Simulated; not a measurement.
AlB2:
```
AlB2
1.0
    3.00894     0.00000     0.00000
   -1.50447     2.60582     0.00000
    0.00000     0.00000     3.27984
Al B
1 2
Cartesian
  0.00000   0.00000   0.00000
  1.50447   0.86861   1.63992
  0.00000   1.73721   1.63992
```

This is the PBE-relaxed structure.

Task: All from the unnamed program at the PBE level (PAW), unless another level is named. Predict the electronic character.

Result: metallic (no gap).

Task: Predict the density of states at the Fermi level.

Result: 0.12 states/eV per atom (mean over ±0.08 eV).

Task: Give the formation energy from the elements (no fitted shifts).

Result: -0.042 eV/atom.

Space group P6/mmm. The PBE relaxation kept the symmetry of its start. The references are the lowest solids computed at this level, not always the standard phases.

Potentials: the earlier of the program's two PAW sets.
